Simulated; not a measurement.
A run. Input:

Input:
```yaml
crystal:
  lattice:
    - [3.0173450396, 0.0, 0.0]
    - [-1.5086725198, 2.6130974562, 0.0]
    - [0.0, 0.0, 3.1848617087]
  atoms:
    - { symbol: Ti, position: [0.0, 0.0, 0.0] }
    - { symbol: B, position: [0.3333333333, 0.6666666667, 0.5] }
    - { symbol: B, position: [0.6666666667, 0.3333333333, 0.5] }
kpoints:
  mp_grid: { grid: [16, 16, 13] }
basis: { xc_grid: 2 }
hamiltonian:
  xc: pbesol
  pseudopotentials: { paw: { folder: ./paw }, kind: paw }
scf:
  occupations: { method: gaussian, width: 0.05 }
relax:
  f_tol: 0.002
  max_steps: 60
  cell: { stress_tol: 0.03 }
output: { eigenvalues: true }
```

Output (shortened):

```
Pseudopotential: Ti, paw, valence charge 12
Pseudopotential: B, paw, valence charge 3
Functional definition: PBEsol
Crystal: 3 atoms, lattice volume = 25.111 Å³
Basis set: ecut = 420 eV, 503 PW (Γ), exchange–correlation on 48×48×48 points (8 copies of the dense FFT grid, shifted against one another)
Bands: 13, of which v1, the nominal top of the filled ones, is band 9 counted from 1 (8 counted from 0)
Symmetry: 24 space group operations
Space group: P6/mmm (ITA 191), of the structure as read, at distance tolerance 2.9e-5 Å
k-points: 210 of 3328
SCF iter   1: F=—  HF=-2783.789743 eV  |F-HF|=—  |Δ(HF+E_count)|=         —  Δρ=1.08e-1  dr2=4.54e0  ethr=3.10e-3  ⟨swp⟩=4.3  Hψ=12880  notcnv=0
preconditioner: auto → none
SCF iter   2: F=—  HF=-2783.176798 eV  |F-HF|=—  |Δ(HF+E_count)|=   6.13e-1  Δρ=7.16e-2  dr2=2.18e0  ethr=3.10e-3  ⟨swp⟩=2.0  Hψ=5238  notcnv=0  defer=1
SCF iter   3: F=—  HF=-2782.632608 eV  |F-HF|=—  |Δ(HF+E_count)|=   5.44e-1  Δρ=8.66e-3  dr2=2.23e-2  ethr=3.10e-3  ⟨swp⟩=3.1  Hψ=5393  notcnv=0  defer=1
SCF iter   4: F=—  HF=-2782.630616 eV  |F-HF|=—  |Δ(HF+E_count)|=   1.99e-3  Δρ=1.00e-3  dr2=2.06e-4  ethr=1.24e-4  ⟨swp⟩=2.0  Hψ=5220  notcnv=0  defer=2
SCF iter   5: F=—  HF=-2782.630666 eV  |F-HF|=—  |Δ(HF+E_count)|=   4.99e-5  Δρ=2.90e-4  dr2=3.28e-5  ethr=1.14e-6  ⟨swp⟩=2.0  Hψ=3779  notcnv=0  defer=2
SCF iter   6: F=—  HF=-2782.630661 eV  |F-HF|=—  |Δ(HF+E_count)|=   4.96e-6  Δρ=7.68e-5  dr2=1.83e-6  ethr=1.82e-7  ⟨swp⟩=2.4  Hψ=4001  notcnv=0  defer=2
SCF iter   7: F=-2782.630661 eV  HF=-2782.630661 eV  |F-HF|=4.52e-9  |Δ(HF+E_count)|=   4.15e-7  Δρ=4.96e-6  dr2=5.18e-9  ethr=5.56e-10  ⟨swp⟩=2.7  Hψ=10084  notcnv=0
SCF 1 converged in 7 iterations: F = -2782.630661 eV  dr2 = 5.18e-9
relax step   1: F+E_penalty+E_count = -2782.63066051 eV  Δ(F+E_penalty+E_count) = +0.000e0 eV  max|allowed force component| = 1.727e-16 eV/Å  Δτ_max = 0.0000 Å  P = -0.041 GPa  Ω = 25.111 Å³  (7 SCF iters, dr2 threshold 1.00e-7 eV, accepted)
Crystal: 3 atoms, lattice volume = 25.111 Å³
iter 1 solved again at ethr=6.65e-9 eV; its pass at ethr=3.10e-3 eV (dr2=1.20e-6 eV) is discarded
SCF iter   1: F=—  HF=-2782.630667 eV  |F-HF|=—  |Δ(HF+E_count)|=         —  Δρ=6.51e-5  dr2=1.29e-6  ethr=6.65e-9  ⟨swp⟩=2.3  Hψ=17300  notcnv=0
preconditioner: auto → none
SCF iter   2: F=—  HF=-2782.630666 eV  |F-HF|=—  |Δ(HF+E_count)|=   1.36e-6  Δρ=2.28e-5  dr2=1.58e-7  ethr=6.65e-9  ⟨swp⟩=2.0  Hψ=3075  notcnv=0
iter 3 did not close the SCF: its close was put off for the readings that it lacked (scf_convergence_deferred on its scf_iter line)
SCF iter   3: F=-2782.630666 eV  HF=-2782.630666 eV  |F-HF|=9.87e-10  |Δ(HF+E_count)|=   4.30e-8  Δρ=2.77e-6  dr2=1.53e-9  ethr=8.78e-10  ⟨swp⟩=2.1  Hψ=3161  notcnv=0
iter 4 did not close the SCF: its close was put off for the readings that it lacked (scf_convergence_deferred on its scf_iter line)
SCF iter   4: F=-2782.630666 eV  HF=-2782.630666 eV  |F-HF|=5.46e-12  |Δ(HF+E_count)|=  4.46e-10  Δρ=5.97e-7  dr2=2.71e-11  ethr=8.51e-12  ⟨swp⟩=2.4  Hψ=3918  notcnv=0
iter 5 did not close the SCF: its close was put off for the readings that it lacked (scf_convergence_deferred on its scf_iter line)
SCF iter   5: F=-2782.630666 eV  HF=-2782.630666 eV  |F-HF|=9.09e-13  |Δ(HF+E_count)|=  8.64e-12  Δρ=1.04e-7  dr2=1.18e-12  ethr=1.00e-12  ⟨swp⟩=1.0  Hψ=2732  notcnv=0
SCF iter   6: F=-2782.630666 eV  HF=-2782.630666 eV  |F-HF|=0.00e0  |Δ(HF+E_count)|=  4.55e-13  Δρ=8.58e-9  dr2=1.59e-14  ethr=1.00e-12  ⟨swp⟩=1.0  Hψ=6300  notcnv=0
SCF 2 converged in 6 iterations: F = -2782.630666 eV  dr2 = 1.59e-14
relax step   2: F+E_penalty+E_count = -2782.63066560 eV  Δ(F+E_penalty+E_count) = -5.088e-6 eV  max|allowed force component| = 1.480e-16 eV/Å  Δτ_max = 0.0000 Å  P = -0.018 GPa  Ω = 25.111 Å³  energy of the carried Pulay correction = +1.204e-6 eV  (6 SCF …
Crystal: 3 atoms, lattice volume = 25.111 Å³
iter 1 solved again at ethr=2.16e-9 eV; its pass at ethr=3.10e-3 eV (dr2=3.89e-7 eV) is discarded
SCF iter   1: F=—  HF=-2782.630667 eV  |F-HF|=—  |Δ(HF+E_count)|=         —  Δρ=9.21e-7  dr2=2.76e-11  ethr=2.16e-9  ⟨swp⟩=3.1  Hψ=21237  notcnv=0
preconditioner: auto → none
iter 2 did not close the SCF: its close was put off for the readings that it lacked (scf_convergence_deferred on its scf_iter line)
SCF iter   2: F=-2782.630665 eV  HF=-2782.630665 eV  |F-HF|=1.23e-11  |Δ(HF+E_count)|=   1.05e-6  Δρ=4.65e-7  dr2=7.95e-12  ethr=1.00e-12  ⟨swp⟩=2.2  Hψ=4657  notcnv=0
iter 3 did not close the SCF: its close was put off for the readings that it lacked (scf_convergence_deferred on its scf_iter line)
SCF iter   3: F=-2782.630665 eV  HF=-2782.630665 eV  |F-HF|=4.09e-12  |Δ(HF+E_count)|=  1.00e-11  Δρ=2.03e-7  dr2=1.24e-12  ethr=1.00e-12  ⟨swp⟩=1.0  Hψ=2730  notcnv=0
iter 4 did not close the SCF: its close was put off for the readings that it lacked (scf_convergence_deferred on its scf_iter line)
SCF iter   4: F=-2782.630665 eV  HF=-2782.630665 eV  |F-HF|=4.55e-13  |Δ(HF+E_count)|=  2.73e-12  Δρ=1.03e-8  dr2=1.16e-14  ethr=1.00e-12  ⟨swp⟩=1.0  Hψ=2730  notcnv=0
iter 5 did not close the SCF: its close was put off for the readings that it lacked (scf_convergence_deferred on its scf_iter line)
SCF iter   5: F=-2782.630665 eV  HF=-2782.630665 eV  |F-HF|=4.55e-13  |Δ(HF+E_count)|=  9.09e-13  Δρ=4.72e-9  dr2=2.50e-15  ethr=1.00e-12  ⟨swp⟩=1.0  Hψ=2730  notcnv=0
SCF iter   6: F=-2782.630665 eV  HF=-2782.630665 eV  |F-HF|=0.00e0  |Δ(HF+E_count)|=  1.36e-12  Δρ=1.79e-9  dr2=3.31e-16  ethr=1.00e-12  ⟨swp⟩=1.6  Hψ=6499  notcnv=0
SCF 3 converged in 6 iterations: F = -2782.630665 eV  dr2 = 3.31e-16
relax step   3: F+E_penalty+E_count = -2782.63066548 eV  Δ(F+E_penalty+E_count) = +1.206e-7 eV  max|allowed force component| = 1.480e-16 eV/Å  Δτ_max = 0.0000 Å  P = -0.018 GPa  Ω = 25.111 Å³  stress off target by 2.29e-2 GPa  SCF on the basis re-selected at …
basis re-selected at this cell: Δ(F+E_penalty+E_count) = +1.206e-7 eV, ΔP =  0.000 GPa vs the last step
the relaxation is at rest under the 24 symmetry operations that the run kept from its start: a minimum is not shown …
SCF converged after 6 iterations
Stability not checked: this state was not tested for a lower state beside it, because too few of the mixer's solves of this state at the end of the SCF gave a …
Free energy (F): -2782.630665 eV
Harris-Foulkes:  -2782.630665 eV  (|F-HF|=0.00e0)
Internal energy: -2782.630466 eV  (E = F + TS)
E sigma→0 (E₀):  -2782.630566 eV
Entropy (-TS):   -0.000199 eV (-0.066 meV/atom)
Fermi energy:    15.362548 eV
--- Per-component energies (eV) ---
  E_band       = -88.893407
  E_kinetic    = 384.685349
  E_local      = -828.830675  (includes V_loc(G=0)·N_el)
  E_nonlocal   = 77.199621
  E_hartree    = 341.427397
  E_xc         = -183.853273
  E_vxc        = -226.496652  (∫ρ·V_xc dr)
  E_paw        = -1167.222102  (= ΣΔE_a)
  E_vpaw       = -178.305762  (= ΣTr[D̂ρ^β])
  E_aug_tail   = -0.000080  (compensation charges beyond the density's cutoff)
  E_ewald      = -1406.205510
  E_core_change = 0.168806  (= ΣΔE_core)
  E_smearing   = -0.000199  (= −TS)
  E_closure    =  0.000000  (closes the sum)
  Σ components = -2782.630665   (vs F -2782.630665, Δ=0.00e0)
  [band-id]    e_kinetic+e_local+e_nonlocal+2·e_hartree+e_vxc+e_vpaw+e_augmentation_tail = -88.893406   (vs E_band -88.893407, Δ=3.16e-7)
--- Forces (eV/Å), atoms counted from 1 ---
  atom   1  Ti     0.00000000     0.00000000     0.00000000
  atom   2  B      0.00000000     0.00000000     0.00000000
  atom   3  B      0.00000000     0.00000000     0.00000000
  max |Σ_I F_I| component: 0.0 eV/Å
--- Stress (GPa, compression-positive) ---
       -0.015127       0.000000       0.000000
        0.000000      -0.015127       0.000000
        0.000000       0.000000      -0.022924
  P = ⅓ Tr σ = -0.0177 GPa (-0.177 kbar)
--- Band table (eV; the first three rows and the last of 210) ---
  k-point 0: bands = ["-41.2437", "-17.7147", "-17.3948", "-17.3948", "1.7785", "12.6480", "12.6480", "13.1488", "13.1768", "17.3290", "17.3290", "19.1999", "19.1999"]
  k-point 1: bands = ["-41.2427", "-17.7285", "-17.3937", "-17.3937", "1.8615", "12.1696", "12.7131", "12.7131", "14.0737", "17.1046", "17.1046", "19.0541", "19.0541"]
  k-point 2: bands = ["-41.2398", "-17.7664", "-17.3907", "-17.3907", "2.1032", "11.1228", "12.9066", "12.9066", "14.8992", "16.6070", "16.6070", "18.6436", "18.6436"]
  k-point 209: bands = ["-41.1601", "-17.8306", "-17.6906", "-17.6381", "6.4303", "7.0429", "9.6157", "12.0606", "12.2051", "17.9948", "19.5266", "19.6633", "20.0383"]
--- Relaxed structure (2 steps of the walk, 2 accepted, 1 SCFs on fresh bases) ---
  F+E_penalty+E_count = -2782.63066548 eV   max|allowed force component| = 1.480e-16 eV/Å   (the final SCF, on the basis selected at the relaxed cell)
  cell:  # Å, volume = 25.1106 Å³
    - [3.0168830284239885, 0.0, 0.0]
    - [-1.5084415142119942, 2.612697342861305, 0.0]
    - [0.0, 0.0, 3.185739550596696]
  atoms:
    - { symbol: Ti, position: [0.0, 0.0, 4.527839539413356e-72] }
    - { symbol: B, position: [0.33333333333333326, 0.6666666666666665, 0.49999999999999994] }
    - { symbol: B, position: [0.6666666666666665, 0.33333333333333326, 0.49999999999999994] }
```

Cost: about 18 core-seconds (a rough figure) on shared cores.

The cell was relaxed with PBEsol under the symmetry of its start. No spin polarisation was allowed.

Potentials: the earlier of the program's two PAW sets. The files were generated under PBE; for other functionals the program regenerates the frozen cores, and for LDA and PBEsol the local potential too.

The program is a plane-wave DFT code.
